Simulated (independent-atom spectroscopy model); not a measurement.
## Angle-resolved photoemission from 20 nm Zr on SiO₂

Model calculation of the angle-resolved photoelectron peak ratio of a uniform film on a substrate, with effective attenuation lengths from TPP-2M inelastic mean free paths (nominal band gaps) corrected for elastic scattering by the single-scattering albedo, Dirac-Hartree-Slater cross sections, magic-angle geometry in the dipole approximation. Angles are from the surface normal. Film Zr (6.14 g/cm³) on SiO₂ (2.2 g/cm³), photon energy 5414.7 eV, peaks Zr 2p3/2 (film) and Si 1s (substrate).

Attenuation lengths: 4.90 nm for the film peak in the film, 5.43 nm for the substrate peak in the film and 8.08 nm in the substrate.

The ratio is R = R∞·[1 − exp(−d/(L_f cos θ))]/exp(−d/(L_s cos θ)), with L_f and L_s the first two lengths and R∞ = 2.951 the ratio of the bulk signals, which holds the third.

```tsv
emission angle (°)	film/substrate ratio
0	115
10	122
20	147
30	206
```
